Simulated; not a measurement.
The relaxed structure here is a generated cell of Sn: the first start was made by a random draw of sites in a space group, and the end was not matched to a known phase here, so it may be hypothetical. Known forms of Sn include space group No. 141, 227.

One stationary structure of Sn. Space group P6/mmm (No. 191), AFLOW prototype A_hP1_191_a (A_f, as in Sn). Level of theory: PBE (plane waves to 420 eV, PAW, scalar-relativistic).

```cif
data_Sn
_chemical_formula_sum 'Sn1'
_space_group_name_H-M_alt 'P6/mmm'
_space_group_IT_number 191
_space_group_name_Hall '-P 6 2'
_cell_length_a 3.26577
_cell_length_b 3.26577
_cell_length_c 3.08115
_cell_angle_alpha 90.000
_cell_angle_beta 90.000
_cell_angle_gamma 120.000
loop_
_atom_site_label
_atom_site_type_symbol
_atom_site_symmetry_multiplicity
_atom_site_Wyckoff_symbol
_atom_site_fract_x
_atom_site_fract_y
_atom_site_fract_z
_atom_site_occupancy
Sn1 Sn 1 b 0.00000 0.00000 0.50000 1
```

| Property | Value |
|---|---|
| Volume per atom | 28.46 Å³ |
| Density | 6.93 g/cm³ |
| Band gap | no gap (metallic) |
| Density of states at the Fermi level | about 0.56 states/eV/atom (0.05 eV Fermi–Dirac broadening, 16×16×15 k-mesh) |
| Shortest distances | Sn–Sn 3.08 Å |
| k-mesh | 16×16×15 |

No spin polarisation in the result.

The run could not lose the symmetry of its start: the end is stationary, and may be a saddle point rather than a minimum.
